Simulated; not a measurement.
Mg$_{2}$Ge:
```
Mg2Ge
1.0
    0.00000     3.14289     3.14289
    3.14289     0.00000     3.14289
    3.14289     3.14289     0.00000
Ge Mg
1 2
Direct
  0.00000   0.00000   0.00000
  0.25000   0.25000   0.25000
  0.75000   0.75000   0.75000
```

Relaxed with LDA.

Q: Decompose the optical modes at the zone centre into irreducible representations, and say which are infrared and Raman allowed.

A: Point group m-3m: Γ_opt = T1u + T2g. Infrared: T1u. Raman: T2g.

Q: Assign frequencies (DFPT, LDA in a plane-wave PAW code; without the LO–TO term).

A: T1u 222, T2g 261 cm⁻¹.

Space group Fm-3m (anti-fluorite). The cell was relaxed with LDA under the symmetry of its start; phonons on a q-mesh show no instability.

Potentials: the later of the program's two PAW sets.
